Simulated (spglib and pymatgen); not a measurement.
Film: LaI3, Cmcm (No. 63), a = 4.4552 Å, b = 14.6294 Å, c = 10.1612 Å, α = β = γ = 90.00°.

Substrate: CaF2, Fm-3m (No. 225), a = b = c = 5.5160 Å, α = β = γ = 90.00°; face (111).

Q: How well do low-index faces of LaI3 match CaF2 (111)? Give a small common cell within about 3 % in length and 1 % in angle.

A: Several could match; the one computed here: lattice matching after Zur and McGill, cells up to 250 Å², about 3 % in length and 1 % in angle, strain as put on the film; geometry alone, chemistry at the interface ignored.

| film face | film meshes | substrate meshes | area (Å²) | side 1 (Å) | side 2 (Å) | angle (°) | strain 1 (%) | strain 2 (%) |
|---|---|---|---|---|---|---|---|---|
| (100) | none | – | – | – | – | – | – | – |
| (010) | 4 | 14 | 184.5 | 10.32 | 17.87 | 90.0 | +1.6 | +0.3 |
| (001) | none | – | – | – | – | – | – | – |
| (110) | 2 | 12 | 158.1 | 7.80 | 20.27 | 90.0 | +2.0 | -0.3 |

CaF2: The structure is the DFT-relaxed one (GGA, GGA+U or r2SCAN) of Materials Project entry mp-2741.

The structure is the DFT-relaxed one (GGA, GGA+U or r2SCAN) of Materials Project entry mp-27979. Worked out with spglib and pymatgen to 0.01 Å.
